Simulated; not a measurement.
In the unnamed program at the r²SCAN level (PAW), Co in the dhcp (α-La type) structure (P6_3/mmc) relaxes to a = 2.473 Å, c = 8.073 Å. Co on 2a has 12 nearest neighbours from 2.47 Å (cuboctahedral); Co on 2c has 12 nearest neighbours from 2.47 Å (anticuboctahedral).

Electronic character: metallic (no gap). The magnetic state found is ferromagnetic. The net moment is 1.79 μB per atom.

The workflow started from a Materials Project entry (that database holds measured and hypothetical structures alike). Its sites differ from those of the usual phase in this space group: another stacking or structure type. The r²SCAN relaxation kept the symmetry of its start; its stability against distortions is not shown here. The final state is ferromagnetic, chosen from 3 collinear starts compared on coarse meshes (ties went to the first, and starts can fall back to one state), not a proven ground state. Other orbital occupations within this spin state were not tried. For itinerant 3d metals, meta-GGAs of the SCAN family and hybrids are commonly reported to give too large moments. Axis ratios of metals converge slowly with the k-mesh, so a and c are less sure than the volume.

Potentials: the later of the program's two PAW sets.
